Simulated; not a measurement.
A trial form of TiMoAs₂

All numbers below come from an electronic-structure code, DFT PBE, scalar-relativistic, plane waves, PAW. Cutoff 420 eV, Gaussian smearing, Γ-centred meshes. Cell and atoms relax first on a coarse mesh and then on a finer one. In between, the cell is made exact in the group found at 0.06 Å. In metals the finer mesh still leaves noise of several meV/atom or more. The steps can't lower the symmetry of their start. No spin polarisation in the relaxation; trial moments died out in a coarse test.

The guess for TiMoAs₂ was made by a generator: ordered mixture with vacancies on the cation sites of antifluorite (P-4m2, No. 115) (occupants of the shared sites, in ratio, Mo: 1, Ti: 1, vacant: 2). Lengths were set from tabulated atomic sizes, so they are only a guess.

Space group P-4m2 (No. 115). a = 4.372 Å, b = 4.372 Å, c = 6.183 Å, α = 90.00°, β = 90.00°, γ = 90.00°
```json
{"atom": "Ti", "site": "1d", "symmetry": "-4m2", "x": "0.0000", "y": "0.0000", "z": "0.5000"}
{"atom": "Mo", "site": "1a", "symmetry": "-4m2", "x": "0.0000", "y": "0.0000", "z": "0.0000"}
{"atom": "As", "site": "2g", "symmetry": "2mm.", "x": "0.5000", "y": "0.0000", "z": "0.7500"}
```

Formation energies are uncorrected and refer to the elements' standard structures at the same level.

Question: Describe the relaxed structure.

Answer: The symmetry stays P-4m2 (No. 115). The volume per atom shrinks by 26.4 %, from 29.6 to 21.7 Å³. The shortest distance goes from 2.68 Å (Mo–As and Ti–As) to 2.43 Å (Mo–As). The ratio c/a of the conventional cell changes by a factor of 1.28. The energy falls by about 0.40 eV/atom (the start's value is from the coarse mesh). Conventional cell: a = 3.637 Å, c = 6.574 Å. Ti has 4 As at 2.48 Å and 2 Mo at 3.29 Å; Mo has 4 As at 2.43 Å and 2 Ti at 3.29 Å; As is surrounded by 2 Mo at 2.43 Å and 2 Ti at 2.48 Å.

Space group P-4m2 (No. 115). a = 3.637 Å, b = 3.637 Å, c = 6.574 Å, α = 90.00°, β = 90.00°, γ = 90.00°
```
atom  site  symmetry       x       y       z
  Ti    1d      -4m2  0.0000  0.0000  0.5000
  Mo    1a      -4m2  0.0000  0.0000  0.0000
  As    2g      2mm.  0.5000  0.0000  0.7559
```

Question: How does it come out in energy, and is it a metal?

Answer: The formation energy is +0.05 eV/atom. The gap on the 14×14×8 mesh of the 4-atom cell is 0 eV (a metal).

The separate elements lie lower, so it is unstable against them.

The last run used Gaussian smearing of 0.10 eV. The reference form of As is held partly by dispersion forces, which this level lacks. Symmetry constrained the relaxation, so the result can be a saddle point.

Wall times with 4 atoms in the input, where recorded: PBE single point (2 runs), 5.9 to 31 s each; PBE cell relaxation (3 runs), 20 s to 2.9 min each. They ran on one thread of Intel Xeon Platinum 8488C (Sapphire Rapids). Launch command: `dft run input.yaml --threads 1 --pin off --max-ram 2048MiB --backend cpu --events-out ev --progress --plain --runs-dir out`. Each time covers all that its run computed. The hosts were shared, and the program was a development build.
